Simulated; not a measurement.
## PaNi

Level of theory: DFT, PBEsol, scalar-relativistic, collinear spin; plane waves to 420 eV with PAW datasets, 10×10×10 k-mesh, Gaussian smearing of 0.05 eV; PAW files: the program's generated set soft_2.

```cif
data_structure
_symmetry_space_group_name_H-M 'P 1'
_symmetry_Int_Tables_number 1
_cell_length_a 4.1090
_cell_length_b 4.1090
_cell_length_c 4.1090
_cell_angle_alpha 50.938
_cell_angle_beta 50.938
_cell_angle_gamma 50.938
_cell_volume 38.58
loop_
_atom_site_label
_atom_site_type_symbol
_atom_site_fract_x
_atom_site_fract_y
_atom_site_fract_z
_atom_site_occupancy
Ni1 Ni 0.00000 0.00000 0.00000 1
Pa1 Pa 0.50000 0.50000 0.50000 1
```

The chain of runs began from a structure of the Materials Project database, expanded in volume; all values here are this work's own. Such entries can be computed or ordered models and not known phases.

Magnetic state: ferromagnetic, site spin moments Pa 0.14 μB.

Problem. Which orbitals carry the states at the Fermi level, and how many states are there?

Solution. Within 0.1 eV of it: Pa 5f 57 %, Pa 6d 28 %, Ni 3d 12 % (shares among the projected shells; no valence p shell of Pa is among them; no valence p shell of Ni is among them). The density of states at the Fermi level is about 3.6 states/eV per cell, averaged over 0.3 eV.

Density of states (tetrahedra, averaged over 0.5 eV; states/eV per cell of 2 atoms; energy in eV from the Fermi level):

```json
{"E (eV)": "-6.60", "DOS": "0.0"}
{"E (eV)": "-6.10", "DOS": "0.1"}
{"E (eV)": "-5.60", "DOS": "0.1"}
{"E (eV)": "-5.10", "DOS": "0.2"}
{"E (eV)": "-4.60", "DOS": "1.2"}
{"E (eV)": "-4.10", "DOS": "3.2"}
{"E (eV)": "-3.60", "DOS": "5.1"}
{"E (eV)": "-3.10", "DOS": "7.1"}
{"E (eV)": "-2.60", "DOS": "5.8"}
{"E (eV)": "-2.10", "DOS": "1.5"}
{"E (eV)": "-1.60", "DOS": "1.3"}
{"E (eV)": "-1.10", "DOS": "1.5"}
{"E (eV)": "-0.60", "DOS": "1.4"}
{"E (eV)": "-0.10", "DOS": "2.8"}
{"E (eV)": "0.40", "DOS": "6.8"}
{"E (eV)": "0.90", "DOS": "9.1"}
{"E (eV)": "1.40", "DOS": "9.3"}
{"E (eV)": "1.90", "DOS": "3.6"}
{"E (eV)": "2.40", "DOS": "1.8"}
{"E (eV)": "2.90", "DOS": "1.2"}
{"E (eV)": "3.40", "DOS": "1.2"}
{"E (eV)": "3.90", "DOS": "1.3"}
{"E (eV)": "4.40", "DOS": "1.2"}
{"E (eV)": "4.90", "DOS": "1.3"}
{"E (eV)": "5.40", "DOS": "1.2"}
{"E (eV)": "5.90", "DOS": "0.7"}
```

These numbers lack spin–orbit coupling. The run wasn't fully tested for a lower electronic state. Site moments are of spin, integrated over atomic spheres.

The run behind this (2 atoms in its input, 2 SCF iterations) took 25 s on 4 threads (processor not recorded). The program was a development build.
